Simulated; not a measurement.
The relaxed structure here is a generated cell of TiC: the first start was made by a random draw of sites in a space group, and the end was not matched to a known phase here, so it may be hypothetical. Known forms of TiC include space group No. 225.

The end point of a relaxation of TiC. Space group P6₃/mmc (No. 194), NiAs type. These are PBE (plane waves to 420 eV, PAW, scalar-relativistic) values and carry that method's errors.

```cif
data_C2Ti2
_chemical_formula_sum 'C2 Ti2'
_space_group_name_H-M_alt 'P 1'
_space_group_IT_number 1
_cell_length_a 3.15607
_cell_length_b 3.15607
_cell_length_c 4.71021
_cell_angle_alpha 90.000
_cell_angle_beta 90.000
_cell_angle_gamma 120.000
loop_
_space_group_symop_operation_xyz
  'x, y, z'
loop_
_atom_site_label
_atom_site_type_symbol
_atom_site_fract_x
_atom_site_fract_y
_atom_site_fract_z
_atom_site_occupancy
C1 C 0.00000 0.00000 0.50000 1
C2 C 0.00000 0.00000 0.00000 1
Ti1 Ti 0.33333 0.66667 0.75000 1
Ti2 Ti 0.66667 0.33333 0.25000 1
```

For TiC, the volume per atom comes out as 10.16 Å³. The band gap is no gap (metallic) and the density of states at the Fermi level is about 0.12 states/eV/atom (0.05 eV Fermi–Dirac broadening, 17×17×10 k-mesh). The shortest distances comes out as C–Ti 2.17 Å; C–C 2.36 Å; Ti–Ti 2.98 Å and the k-mesh is 17×17×10.

The calculation was run without spin polarisation, so magnetism was not tested.

The run could not lose the symmetry of its start: the end is stationary, and may be a saddle point rather than a minimum.
